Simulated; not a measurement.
A run. Input:

Input:
```yaml
crystal:
  lattice:
    - [3.8985, 0.0, 0.0]
    - [0.0, 3.8985, 0.0]
    - [0.0, 0.0, 3.6406]
  atoms:
    - { symbol: Sr, position: [0.5, 0.5, 0.5] }
    - { symbol: Ga, position: [0.0, 0.0, 0.0] }
    - { symbol: O, position: [0.5, 0.0, 0.0] }
    - { symbol: O, position: [0.0, 0.5, 0.0] }
    - { symbol: H, position: [0.0, 0.0, 0.5] }
kpoints:
  mp_grid: { grid: [6, 6, 7] }
basis: { xc_grid: 2 }
hamiltonian:
  xc: pbe
  pseudopotentials: { paw: { folder: ./paw }, kind: paw }
scf:
  occupations: { method: gaussian, width: 0.05 }
relax:
  f_tol: 0.02
  max_steps: 150
  cell: {}
output: { eigenvalues: true }
```

Output (shortened):

```
Pseudopotential: Sr, paw, valence charge 10
Pseudopotential: Ga, paw, valence charge 13
Pseudopotential: O, paw, valence charge 6
Pseudopotential: H, paw, valence charge 1
Functional definition: PBE
Crystal: 5 atoms, lattice volume = 55.331 Å³
Basis set: ecut = 420 eV, 1093 PW (Γ), exchange–correlation on 54×54×50 points (8 copies of the dense FFT grid, shifted against one another)
Bands: 23, of which v1, the nominal top of the filled ones, is band 18 counted from 1 (17 counted from 0)
Symmetry: 16 space group operations
Space group: P4/mmm (ITA 123), of the structure as read, at distance tolerance 3.8e-5 Å
k-points: 40 of 252
SCF 1 converged in 9 iterations: F = -8481.461704 eV  dr2 = 7.40e-9
relax step   1: F+E_penalty+E_count = -8481.46170421 eV  Δ(F+E_penalty+E_count) = +0.000e0 eV  max|allowed force component| = 0.0 eV/Å  Δτ_max = 0.0000 Å  P = +6.554 GPa  Ω = 55.331 Å³  (9 SCF iters, dr2 threshold 1.00e-7 eV, accepted)
Crystal: 5 atoms, lattice volume = 57.524 Å³
Basis set: ecut = 420 eV, 1125 PW (Γ), exchange–correlation on 54×54×50 points (8 copies of the dense FFT grid, shifted against one another)
SCF 2 converged in 6 iterations: F = -8481.509307 eV  dr2 = 3.56e-8
relax step   2: F+E_penalty+E_count = -8481.50930731 eV  Δ(F+E_penalty+E_count) = -4.760e-2 eV  max|allowed force component| = 0.0 eV/Å  Δτ_max = 0.0000 Å  P = +1.103 GPa  Ω = 57.524 Å³  energy of the carried Pulay correction = -4.170e-3 eV  (6 SCF iters, dr2 …
Crystal: 5 atoms, lattice volume = 57.836 Å³
Basis set: ecut = 420 eV, 1117 PW (Γ), exchange–correlation on 54×54×50 points (8 copies of the dense FFT grid, shifted against one another)
SCF 3 converged in 6 iterations: F = -8481.520205 eV  dr2 = 1.76e-8
relax step   3: F+E_penalty+E_count = -8481.52020515 eV  Δ(F+E_penalty+E_count) = -1.090e-2 eV  max|allowed force component| = 0.0 eV/Å  Δτ_max = 0.0000 Å  P = +0.110 GPa  Ω = 57.836 Å³  energy of the carried Pulay correction = -4.733e-3 eV  (6 SCF iters, dr2 …
Crystal: 5 atoms, lattice volume = 57.786 Å³
Basis set: ecut = 420 eV, 1109 PW (Γ), exchange–correlation on 54×54×50 points (8 copies of the dense FFT grid, shifted against one another)
SCF 4 converged in 5 iterations: F = -8481.522867 eV  dr2 = 4.99e-8
relax step   4: F+E_penalty+E_count = -8481.52286698 eV  Δ(F+E_penalty+E_count) = -2.662e-3 eV  max|allowed force component| = 0.0 eV/Å  Δτ_max = 0.0000 Å  P = -0.006 GPa  Ω = 57.786 Å³  energy of the carried Pulay correction = -4.625e-3 eV  (5 SCF iters, dr2 …
Crystal: 5 atoms, lattice volume = 57.786 Å³
SCF 5 converged in 7 iterations: F = -8481.529045 eV  dr2 = 7.49e-12
relax step   5: F+E_penalty+E_count = -8481.52904458 eV  Δ(F+E_penalty+E_count) = -6.178e-3 eV  max|allowed force component| = 0.0 eV/Å  Δτ_max = 0.0000 Å  P = +0.149 GPa  Ω = 57.786 Å³  stress off target by 1.92e-1 GPa  SCF on the basis re-selected at this …
Crystal: 5 atoms, lattice volume = 57.845 Å³
SCF 6 converged in 4 iterations: F = -8481.528981 eV  dr2 = 1.04e-8
relax step   6: F+E_penalty+E_count = -8481.52898113 eV  Δ(F+E_penalty+E_count) = +6.345e-5 eV  max|allowed force component| = 0.0 eV/Å  Δτ_max = 0.0000 Å  P = +0.015 GPa  Ω = 57.845 Å³  energy of the carried Pulay correction = -1.039e-4 eV  (4 SCF iters, dr2 …
Crystal: 5 atoms, lattice volume = 57.845 Å³
SCF 7 converged in 6 iterations: F = -8481.529111 eV  dr2 = 1.63e-11
relax step   7: F+E_penalty+E_count = -8481.52911101 eV  Δ(F+E_penalty+E_count) = -1.299e-4 eV  max|allowed force component| = 0.0 eV/Å  Δτ_max = 0.0000 Å  P = +0.016 GPa  Ω = 57.845 Å³  stress off target by 1.85e-2 GPa  SCF on the basis re-selected at this …
SCF converged after 6 iterations
Free energy (F): -8481.529111 eV
Harris-Foulkes:  -8481.529111 eV  (|F-HF|=5.46e-12)
Internal energy: -8481.529111 eV  (E = F + TS)
E sigma→0 (E₀):  -8481.529111 eV
Fermi energy:    9.265767 eV
--- Per-component energies (eV) ---
  E_band       = -76.415246
  E_kinetic    = 697.810748
  E_local      = -2622.638264  (includes V_loc(G=0)·N_el)
  E_nonlocal   = 250.592488
  E_hartree    = 1278.195714
  E_xc         = -391.838050
  E_vxc        = -407.722116  (∫ρ·V_xc dr)
  E_paw        = -5015.802717  (= ΣΔE_a)
  E_vpaw       = -550.849929  (= ΣTr[D̂ρ^β])
  E_aug_tail   = 0.000281  (compensation charges beyond the density's cutoff)
  E_ewald      = -2677.849311
  E_smearing   =  0.000000  (= −TS)
  E_closure    = 0.000000  (closes the sum)
  Σ components = -8481.529111   (vs F -8481.529111, Δ=0.00e0)
--- Forces (eV/Å), atoms counted from 1 ---
  atom   1  Sr     0.00000000     0.00000000     0.00000000
  atom   2  Ga     0.00000000     0.00000000     0.00000000
  atom   3  O      0.00000000     0.00000000     0.00000000
  atom   4  O      0.00000000     0.00000000     0.00000000
  atom   5  H      0.00000000     0.00000000     0.00000000
  max |Σ_I F_I| component: 0.0 eV/Å
--- Stress (GPa, compression-positive) ---
        0.018505       0.000000       0.000000
        0.000000       0.018505       0.000000
        0.000000       0.000000       0.011611
  P = ⅓ Tr σ = 0.0162 GPa (0.162 kbar)
--- Band table (eV; the first three rows and the last of 40) ---
  k-point 0: bands = ["-24.1427", "-8.7422", "-7.8902", "-6.2103", "-6.2103", "-5.9461", "-4.7044", "-4.5929", "-4.5929", "-4.5054", "-3.5938", "4.2758", "4.5507", "4.5507", "6.7521", "7.8141", "8.0675", "8.0675", "13.4965", "14.5069", "15.4361", "15.9427", "16.4646"]
  k-point 1: bands = ["-24.1337", "-8.8493", "-7.8779", "-6.1927", "-6.1927", "-5.8646", "-4.6500", "-4.5929", "-4.5929", "-4.5050", "-3.5905", "4.0078", "4.5158", "4.5158", "6.9151", "7.5528", "7.9717", "7.9717", "13.0888", "14.7212", "14.9664", "16.0533", "16.9506"]
  k-point 2: bands = ["-24.1131", "-9.0729", "-7.8501", "-6.1529", "-6.1529", "-5.7010", "-4.5924", "-4.5924", "-4.5116", "-4.5038", "-3.5829", "3.4174", "4.4266", "4.4266", "7.0449", "7.4318", "7.7897", "7.7897", "11.3499", "15.7892", "15.9597", "16.3319", "17.4855"]
  k-point 39: bands = ["-24.0678", "-7.8258", "-7.8258", "-6.4650", "-6.3345", "-6.3345", "-4.7894", "-4.7528", "-4.5930", "-4.5930", "-4.5040", "1.5111", "4.5198", "6.5348", "7.1464", "7.1464", "8.2410", "8.7610", "15.2700", "15.2700", "15.4278", "17.4399", "17.9830"]
--- Relaxed structure (5 steps of the walk, 5 accepted, 2 SCFs on fresh bases) ---
  F+E_penalty+E_count = -8481.52911101 eV   max|allowed force component| = 0.0 eV/Å   (the final SCF, on the basis selected at the relaxed cell)
  cell:  # Å, volume = 57.8450 Å³
    - [3.9936641054775786, 0.0, 0.0]
    - [0.0, 3.9936641054775777, 0.0]
    - [0.0, 0.0, 3.6267923222446714]
  atoms:
    - { symbol: Sr, position: [0.5000000000000001, 0.5000000000000001, 0.5] }
    - { symbol: Ga, position: [0.0, 0.0, 0.0] }
    - { symbol: O, position: [0.5000000000000001, 0.0, 0.0] }
    - { symbol: O, position: [0.0, 0.5000000000000001, 0.0] }
    - { symbol: H, position: [0.0, 0.0, 0.5] }
```

Cost: roughly 50 core-seconds on shared cores.

The start of the workflow was typed in or built on a structure type; neither database checked (COD, Materials Project) lists it. Its standing as an ambient phase is unchecked. Symmetry was held in the PBE relaxation; its stability against distortions is not shown here. Scalar-relativistic: spin–orbit coupling is off unless named, which matters more the heavier the elements.

Potentials: the earlier of the program's two PAW sets.

The program is a plane-wave DFT code.
